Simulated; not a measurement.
ThRh3, a database entry at a rescaled volume

```yaml
crystal:
  lattice:
    - [4.15966, 0.00000, 0.00000]
    - [0.00000, 4.15966, 0.00000]
    - [0.00000, 0.00000, 4.15966]
  atoms:
    - { symbol: Rh, position: [0.00000, 0.50000, 0.50000] }
    - { symbol: Rh, position: [0.50000, 0.00000, 0.50000] }
    - { symbol: Rh, position: [0.50000, 0.50000, 0.00000] }
    - { symbol: Th, position: [0.00000, 0.00000, 0.00000] }
```

Single point with r2SCAN, no spin polarisation. Cutoff 500 eV, PAW datasets, 8×8×8 Γ-centred k mesh, fermi-dirac filling (width 0.1 eV).

(1) Is it stable against the elements?

(2) What do density and ELF say about some of the short contacts?

(3) What does the stress say?

(4) Which element gives electrons and which takes them?

(5) Is there a gap?

Origin: a database entry at a rescaled volume.

## Answers

(1) -0.71 eV an atom against the elements' usual phases (free molecules for gases, crystals otherwise, with no correction for O₂ or N₂), so it is bound against them; other compounds may still compete. Relaxing would lower it.

(2) Rh–Rh at 2.94 Å: least valence density 0.26 e/Å³ and ELF 0.29 there. Rh–Th at 2.94 Å: least valence density 0.30 e/Å³ and ELF 0.20 there. These are pseudo-fields; inside the PAW spheres they differ from the all-electron ones.

(3) The pressure is -6.6 GPa (compression positive), so with the atoms held at these fractions the cell would first shrink.

(4) Bader charges in e: Th +1.72, Rh -0.57. In the mean Th gives up most and Rh takes most.

(5) It is a metal, with about 3.8 states/eV a cell as the mean within 0.25 eV of the Fermi level, mostly Rh d (71 %).

Timing: the run behind this (4 atoms in its input) took 62 s on one thread (processor not recorded). The program was a development build.
